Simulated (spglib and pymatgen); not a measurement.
# WO3 in P4/nmm

Space group P4/nmm, origin choice 1 (No. 129); a = b = 5.325 Å, c = 3.944 Å, α = β = γ = 90.00°

```json
[
 {"atom": "W", "site": "2c", "symmetry": "4mm", "x": "0.0000", "y": "0.5000", "z": "0.0652"},
 {"atom": "O", "site": "2c", "symmetry": "4mm", "x": "0.5000", "y": "0.0000", "z": "0.4892"},
 {"atom": "O", "site": "4d", "symmetry": "..2/m", "x": "0.2500", "y": "0.2500", "z": "0.0000"}
]
```

All W atoms are moved by 0.15 Å along [010], the rest is kept.

Q: Give the symmetry of the changed crystal and its independent sites.

A: Orthorhombic, point group mm2 (order 4, from 16), Pearson symbol oP8. Sites in one of the equivalent settings:

Space group Pmn2₁ (No. 31); a = c = 5.3250 Å, b = 3.9445 Å, α = β = γ = 90.00°

| atom | site | symmetry | x | y | z |
|---|---|---|---|---|---|
| W | 2a | m.. | 0.0000 | 0.0652 | 0.4718 |
| O | 2a | m.. | 0.5000 | 0.4892 | 0.0000 |
| O | 4b | 1 | 0.2500 | 0.0000 | 0.2500 |

The structure is the DFT-relaxed one (GGA, GGA+U or r2SCAN) of Materials Project entry mp-19443. By spglib and pymatgen, symprec 0.01 Å.
